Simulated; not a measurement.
# Run, Na$_{3}$PaF$_{8}$

input.yaml

```yaml
crystal:
  lattice:
    - [0.0, 5.464985, 0.0]
    - [5.464985, 0.0, 0.0]
    - [2.732493, 2.732493, -5.44751]
  atoms:
    - { symbol: Pa, position: [0.0, 0.0, 0.0] }
    - { symbol: Na, position: [0.25, 0.75, 0.5] }
    - { symbol: Na, position: [0.75, 0.25, 0.5] }
    - { symbol: Na, position: [0.5, 0.5, 0.0] }
    - { symbol: F, position: [0.35021, 0.35021, 0.76618] }
    - { symbol: F, position: [0.35021, 0.88361, 0.76618] }
    - { symbol: F, position: [0.88361, 0.88361, 0.76618] }
    - { symbol: F, position: [0.88361, 0.35021, 0.76618] }
    - { symbol: F, position: [0.64979, 0.11639, 0.23382] }
    - { symbol: F, position: [0.64979, 0.64979, 0.23382] }
    - { symbol: F, position: [0.11639, 0.64979, 0.23382] }
    - { symbol: F, position: [0.11639, 0.11639, 0.23382] }
  symmetry: { tolerance: 0.0003 }
kpoints:
  mp_grid: { grid: [5, 5, 5], shift: [0, 0, 0] }
  band_path:
    path:
      - [0.0, 0.0, 0.0]
      - [0.5, 0.5, 0.5]
      - [0.5, 0.5, 0.25]
      - [0.0, 0.5, 0.0]
      - [0.0, 0.0, 0.0]
      - [0.0, 0.0, -0.5]
      - [0.0, 0.37419674, -0.31290163]
    npoints: 8
magnetization:
  spin_polarized: false
scf:
  occupations: { method: fermi_dirac, width: 0.0172 }
  lower_state_search: "off"
  max_iter: 200
hamiltonian:
  pseudopotentials: { kind: paw }
  xc: r2scan
  hubbard:
    projectors: all-electron-ortho-atomic
    sites: [{ species: Pa, l: f, u_eff: 7.81 }]
basis:
  ecutwfc: 500
  fft_grid_basis: typed
output:
  forces: true
  stress: true
  eigenvalues: true
  bader: true
  populations: true
  elf: true
  write_potential: true
  volumetric_format: npy
  dos:
    e_range: [-12, 8]
    de: 0.05
    projected: { site_lists: { F: [F], Na: [Na], Pa: [Pa] } }
checkpoint:
  read: saved_state
```

The saved state is an earlier solution for the same cell, perhaps on another mesh. 

Parts of the output:

```
Na: projections on atomic orbitals take those of the free atom [He] 2s2 2p6 3s1, of charge +0.00 (hamiltonian.pseudopotentials.projection_atoms); the dataset's partial waves leave at most 1.8e-8 of an orbital's norm unspanned inside its sphere
F: projections on atomic orbitals take those of the free atom [He] 2s2 2p5, of charge +0.00 (hamiltonian.pseudopotentials.projection_atoms); the dataset's partial waves leave at most 1.6e-8 of an orbital's norm unspanned inside its sphere
Pseudopotentials: kind: paw
Pseudopotential: Pa, paw, valence charge 13, recommended cutoff 500 eV (meta_gga), Pa.paw
Pseudopotential: Na, paw, valence charge 9, recommended cutoff 500 eV (meta_gga), Na.paw
Pseudopotential: F, paw, valence charge 7, recommended cutoff 500 eV (meta_gga), F.paw
Functional definition: r2SCAN
  exchange = r2scan_x(k0 = k0, k1 = k1, a1 = a1)
  correlation = r2scan_c
Crystal: 12 atoms, lattice volume = 162.696 Å³
Basis set: ecut = 500 eV, 4127 PW (Γ), exchange–correlation on 160×160×200 points (64 copies of the dense FFT grid, shifted against one another)
Bands: 60, of which v1, the nominal top of the filled ones, is band 48 counted from 1 (47 counted from 0)
Symmetry: 16 space group operations
Space group: I4/mmm (ITA 139), of the structure as read, at distance tolerance 1.6e-3 Å
k-points: 18 of 125
Initial density: read from a saved state, or passed on in memory by an earlier SCF of this step, an earlier step, the calling program or the single point that the run made first
Functional: x = r2scan, c = r2scan; τ floored in thin density (d = 2e-4 eV/Å³)
Free energy (F): -24617.4478 eV
Harris-Foulkes:  -24617.4478 eV  (|F-HF|=2.86e-9)
Internal energy: -24617.4478 eV  (E = F + TS)
E sigma→0 (E₀):  -24617.4478 eV
Fermi energy:    4.9877 eV
--- Stress (GPa, compression-positive) ---
        1.5929       0.0000       0.0000
        0.0000       1.5929       0.0000
        0.0000       0.0000       1.6623
  P = ⅓ Tr σ = 1.6161 GPa (16.161 kbar)
--- Löwdin populations: 12 sites ---
  site symbol       q [e]
     0     Pa     11.1756
     1     Na      8.1922
     2     Na      8.1922
     3     Na      8.1915
     4      F      7.4929
     5      F      7.4929
     6      F      7.4929
     7      F      7.4929
     8      F      7.4929
     9      F      7.4929
    10      F      7.4929
    11      F      7.4929
  spilling = 0.0032 (of n_electrons = 96.0000)
--- Bader charges: 12 sites ---
  site symbol  charge [e]  shift [e]
     0     Pa      3.5250     0.0038
     1     Na      0.9175     0.0005
     2     Na      0.9175     0.0005
     3     Na      0.9179     0.0005
     4      F     -0.7847     0.0003
     5      F     -0.7847     0.0003
     6      F     -0.7847     0.0003
     7      F     -0.7847     0.0003
     8      F     -0.7847     0.0003
     9      F     -0.7847     0.0003
    10      F     -0.7847     0.0003
    11      F     -0.7847     0.0003
```

Origin: a database entry at a rescaled volume. Caveats: a Hubbard term without moments, so a magnetic state may lie lower.

Timing: the run behind this (12 atoms in its input) needed 65 s of wall time on one thread (processor not recorded). The program was a development build.
